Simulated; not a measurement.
ZnSe:
```
CELL_PARAMETERS angstrom
      0.00000     2.81681     2.81681
      2.81681     0.00000     2.81681
      2.81681     2.81681     0.00000
ATOMIC_POSITIONS crystal
  Zn 0.00000 0.00000 0.00000
  Se 0.25000 0.25000 0.25000
```

Relaxed with PBEsol. Special points in fractions of this cell's reciprocal vectors: Γ (0.000, 0.000, 0.000); X (0.500, 0.000, 0.500); U (0.625, 0.250, 0.625); K (0.375, 0.375, 0.750); L (0.500, 0.500, 0.500); W (0.500, 0.250, 0.750).

List the band energies nearest the valence-band maximum at these points for PBEsol with spin–orbit coupling in a plane-wave PAW code.

In eV from the valence-band maximum; about four levels below and three above (degenerate sets whole), none deeper than 8.9 eV; points with the same levels are listed once.

```tsv
k	below	above
Γ	0.00 0.00 0.00 0.00	1.11 1.11 5.51 5.51
X	-2.49 -2.49 -2.32 -2.32	2.68 2.68 3.25 3.25
U	-3.41 -3.29 -1.99 -1.99	3.33 3.33 5.38
L	-1.15 -1.15 -0.92 -0.92	2.35 2.35 6.15 6.15
W	-3.11 -2.94 -2.90 -2.88	5.19 5.23 5.42
```

Space group F-43m (zinc blende). The cell was relaxed with PBEsol under the symmetry of its start.

Potentials: the earlier of the program's two PAW sets. The files were generated under PBE; for other functionals the program regenerates the frozen cores, and for LDA and PBEsol the local potential too.
